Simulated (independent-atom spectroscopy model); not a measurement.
ThOs₂: ion backscattering

Material: ThOs₂, density 17.716 g/cm³ (from a cell in the Crystallography Open Database). Calculated for a thin film: kinematic factor at the mean atomic weight, Rutherford cross section in the laboratory frame with L'Ecuyer screening, area = atoms × cross section. Energy loss, isotope splitting and nuclear resonances are left out, resolution is ideal, and atoms about as light as the ion give no peak.

Input settings:

```yaml
task: "rbs"
elements: ["Th", "Os"]
counts: [1, 2]
density: 17.716   # g/cm^3
ion: "He"
ion_energy: 1.0   # MeV
scattering_angle: 120   # deg
```

Conditions: 1 MeV ⁴He ions, scattering angle 120°.

```csv
energy (keV),assignment,relative intensity,kinematic factor,cross section (b/sr)
939,Os,100.0,0.9388,51.5
950,Th,69.5,0.9496,71.6
```
